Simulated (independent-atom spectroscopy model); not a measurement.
# Ba₂SrCa₃Mg₂Si₄O₁₆: ion backscattering

Material: Ba₂SrCa₃Mg₂Si₄O₁₆, density 4.094 g/cm³ (from a DFT-relaxed cell). Simulated ion backscattering from a thin film (Rutherford cross sections with L'Ecuyer screening, mean atomic weights, no energy loss or resonances); ideal resolution, and atoms about as light as the ion give no peak.

Input settings:

```yaml
task: "rbs"
elements: ["Ba", "Sr", "Ca", "Mg", "Si", "O"]
counts: [2, 1, 3, 2, 4, 16]
density: 4.094   # g/cm^3
ion: "H"
ion_energy: 0.3   # MeV
scattering_angle: 120   # deg
```

Conditions: 0.3 MeV ¹H ions, scattering angle 120°.

| energy (keV) | assignment | relative intensity | kinematic factor | cross section (b/sr) |
| --- | --- | --- | --- | --- |
| 248.3 | O | 16.8 | 0.8277 | 1.63 |
| 264.9 | Mg | 4.7 | 0.8830 | 3.66 |
| 269.4 | Si | 12.9 | 0.8979 | 4.98 |
| 278.2 | Ca | 19.6 | 0.9274 | 10.1 |
| 289.8 | Sr | 23.4 | 0.9661 | 36.2 |
| 293.5 | Ba | 100.0 | 0.9782 | 77.4 |

Question: How do the shares of the listed intensity compare with the atomic fractions?

Answer: Ba: 56.4 % of the intensity, 7.1 % of the atoms; Sr: 13.2 % of the intensity, 3.6 % of the atoms; Ca: 11.1 % of the intensity, 10.7 % of the atoms; O: 9.5 % of the intensity, 57.1 % of the atoms; Si: 7.3 % of the intensity, 14.3 % of the atoms; Mg: 2.7 % of the intensity, 7.1 % of the atoms. The Rutherford cross section grows roughly as Z².
